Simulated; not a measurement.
CdSe:
```yaml
crystal:
  lattice:
    - [0.00000, 2.86865, 2.86865]
    - [2.86865, 0.00000, 2.86865]
    - [2.86865, 2.86865, 0.00000]
  atoms:
    - { symbol: Se, position: [0.00000, 0.00000, 0.00000] }
    - { symbol: Cd, position: [0.50000, 0.50000, 0.50000] }
```

This is the PBE-relaxed structure.

Task: All from PBE (plane waves, PAW), unless another level is named. Estimate the Hill bulk and shear moduli.

Result: 60.1 and 27.8 GPa.

Task: Next, the elastic constants (relaxed ions, GPa)?

Result: C11 = 103, C12 = 38.8, C44 = 25.3.

Space group Fm-3m (rock salt). This is a known high-pressure phase of the composition, computed here at zero pressure and temperature. The PBE relaxation kept the symmetry of its start; of distortions, only those at the zone centre were tested. As this level gives no gap, shear constants depend on the k-mesh and smearing (Fermi–Dirac, 0.1 eV here).

Potentials: the later of the program's two PAW sets.
